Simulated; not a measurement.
## Pressure against volume in Be₂Fe

The cell was found from a structure generator's guess, not taken from experiment.

Theory: DFT PBE, scalar-relativistic, plane waves, PAW. Cutoff 420 eV, Γ-centred 10×10×10 mesh (6-atom cell), Gaussian smearing of 0.10 eV, collinear spin.

Space group Fd-3m:1 (No. 227). a = 5.893 Å, b = 5.893 Å, c = 5.893 Å, α = 90.00°, β = 90.00°, γ = 90.00°
```json
{"atom": "Be", "site": "16d", "symmetry": ".-3m", "x": "0.1250", "y": "0.6250", "z": "0.1250"}
{"atom": "Fe", "site": "8a", "symmetry": "-43m", "x": "0.5000", "y": "0.0000", "z": "0.5000"}
```

The cell was set to several volumes, with shape and atoms relaxed at each where symmetry leaves them free. Pressure is positive in compression, and energies count from the lowest row. No row has a gap on its mesh.

```
row  V (Å³/atom)  P (GPa)  ΔE (meV/atom)  largest moment (μB)
  1        7.504    25.77           72.8                 1.53
  2        7.760        ?              ?                    ?
  3        8.016    10.68           15.9                 1.69
  4        8.272     4.90            3.8                 1.78
  5        8.528    -0.01            0.0                 1.87
  6        8.784    -4.27            3.5                 1.96
  7        9.039    -7.85           13.3                 2.05
  8        9.380   -11.90           34.5                 2.15
```

**Question.** Find B = −V·ΔP/ΔV from rows 4 and 6 and from rows 1 and 3, and from the two its slope B′ and its value B0 at zero pressure.

**Answer.** Rows 4 and 6 give −(8.272 + 8.784)/2 × (-4.27 − (4.90))/(8.784 − 8.272) = 152.7 GPa at a mean pressure of 0.32 GPa. Rows 1 and 3 give −(7.504 + 8.016)/2 × (10.68 − (25.77))/(8.016 − 7.504) = 228.7 GPa at a mean pressure of 18.23 GPa. So B′ = (228.7 − 152.7)/(18.23 − (0.32)) = 4.24 and B0 = 152.7 − 4.24 × (0.32) = 151.3 GPa. A third-order Birch–Murnaghan fit to all the energies gives B0 = 152.2 GPa and B′ = 4.5.

**Question.** Estimate the pressure and energy of row 2.

**Answer.** From row 5, V0 = 8.528 × (1 + (-0.01)/151.3) = 8.527 Å³/atom. Murnaghan's form P = (B0/B′)·[(V0/V)^B′ − 1] gives (151.3/4.24) × [(8.527/7.760)^4.24 − 1] = 17.53 GPa; the computed pressure is 17.64 GPa, so the estimate is off by -0.11 GPa. The work of compression from row 3, with the mean of the two pressures, gives ΔE = 15.9 + (17.53 + 10.68)/2 × (8.016 − 7.760)/160.2 × 1000 = 38.4 meV/atom (1 eV/Å³ = 160.2 GPa); the computed value is 38.2 meV/atom. Its largest moment is 1.61 μB.

The magnetic state reached may not be the lowest. All volumes keep the k mesh of the relaxed cell. The moments change along the series, which bends the curve. Symmetry constrained the relaxation, so the result can be a saddle point.

Wall time of the runs with 6 atoms in the input, where recorded: PBE single point (7 runs), 14 to 16 s each; PBE cell relaxation (2 runs), 25 to 36 s each. They ran on one thread of Arm Neoverse V1. Launch command: `dft run input.yaml --threads 1 --pin off --max-ram 2560MiB --backend cpu --events-out ev --progress --plain --runs-dir out`. This isn't a like-for-like benchmark. The hosts were shared with other jobs. The program was a development build.
